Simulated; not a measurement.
**Ca: one structure**

A model phase of Ca is cubic.

Simulated powder pattern, Cu Kα, λ = 1.54184 Å (kinematic, ideal powder, no thermal factors, no anomalous dispersion; the 18 strongest lines at most, above 1 %, up to 2θ = 90°):

```csv
2θ (°),I/Imax (%)
17.83,100
29.31,83
34.52,52
41.93,15
45.90,22
51.98,29
55.39,16
60.80,8.5
63.90,14
68.91,11
71.83,4.9
76.59,2.7
79.41,7.3
84.04,13
86.80,8.7
```

Problem. What lattice and cell parameters give these lines?

Solution. With 1/d² = (h² + k² + l²)/a², the values of sin²θ stand in the ratios 3 : 8 : 11 : 16 : 19 : 24 : 27 : 32 : 35 : 40 : 43 : 48 : 51 : 56 : 59. Centring F, a = 8.618 Å, b = 8.618 Å, c = 8.618 Å, α = 90.00°, β = 90.00°, γ = 90.00°. Lines: 17.83° (111), 29.31° (220), 34.52° (311), 41.93° (400), 45.90° (331), 51.98° (422), 55.39° (511)+(333), 60.80° (440), 63.90° (531), 68.91° (620), 71.83° (533), 76.59° (444), 79.41° (711)+(551), 84.04° (642), 86.80° (731)+(553). The structure behind the pattern has space group Fd-3m, origin choice 1 (No. 227); the lines alone need not fix it.

Cell and atoms are relaxed ones (PBE, not spin-polarised, no dispersion term). The cell is a decorated prototype, which may or may not be a known phase. (spglib and pymatgen; tolerance 0.01 Å.)
